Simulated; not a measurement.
GaSiSnN:
```xyz
4
Lattice="1.8828 1.0871 6.1437 -1.8828 1.0871 6.1437 0.0000 -2.1741 6.1437" Properties=species:S:1:pos:R:3 pbc="T T T"
Ga     0.0000     0.0000     0.1981
N      0.0000     0.0000     2.2026
Sn     0.0000     0.0000     9.0265
Si     0.0000     0.0000    11.6124
```

Relaxed with r²SCAN.

Problem. Map the electron localisation function on the plane through (0.011, 0.011, 0.011) spanned by u = [1, 0, 0] and v = [-1, 1, 1] in lattice vectors, from DFT-r²SCAN with PAW potentials.

Solution. x is the fraction of u, y of v (the angle between them is 55°; rows are the nearest grid lines); atoms in the plane: Ga at (0.00, 0.00), N at (0.22, 0.11), Sn at (0.96, 0.48), Si at (0.24, 0.62).
```
|:  .:-*%%%%%%#+-:.      .:---:.  :|
|    .::-=+**++=-:.        .::--:. |
|.  ..::::--==--:..         .::--:.|
|=-------:.. .....           .:-===|
|#%%%%%##*=:.                 .:=+#|
|#%@@@@@%#*=:                ..:-+#|
|*#%%@@@@%#*+-.         ....::--=+*|
|#%#*+==+=+**+=:.      ..:::--==*##|
|%%%#+==+=-=+*+=:.     .:::----=+*%|
|+#@@@#==*+==*#*+-.    .:::--::---+|
|:-+%@@@*=--=*#%#*=:   .:::::.   .:|
| :-*%@@%*==+*#%#*+-.   .::-:      |
|  .-=*%@%#***###*+-:.   .:--:     |
|   :-=#%%#****#**+-:.   .:---.    |
|  .::--+++======--:..     .:---:. |
|::::::::::........          .:::::|
|::::::::...                  .::::|
|=+*###*=-.             ...... .:-=|
|=*%@@@@@%*=:         ..::---::..:=|
|=*%@%%%@@%#=:        .::-=---::::=|
|:=#@@*:.+%@%*-.      .:-===--:::::|
|.::+@@%-.=%@%*-.      .:-==-::.  .|
|  .-*@@%**%@%#+:.     ..:----:    |
|:  .:-*%%%%%%#+-:.      .:---:.  :|
```
Scale: ten equal steps from 0.000 (start of ' ') to 0.886 (end of '@'), in the order ' .:-=+*#%@'; x runs from 0.000 to 1.00, y from 0.000 (bottom) to 1.00 (top).

The density is the valence pseudo-density with augmentation charge, so density and ELF within about 1 Å of a nucleus are not all-electron values.

Space group R3m. The start of the workflow was typed in or built on a structure type; neither database checked (COD, Materials Project) lists it. Its standing as an ambient phase is unchecked. The r²SCAN relaxation kept the symmetry of its start; whether a distortion lowers the energy is not shown. Its formation energy is positive at this level, so the cell may be metastable or incomplete. Spin–orbit coupling is left out wherever it is not named.

Potentials: the earlier of the program's two PAW sets. The files were generated under PBE; for other functionals the program regenerates the frozen cores, and for LDA and PBEsol the local potential too.
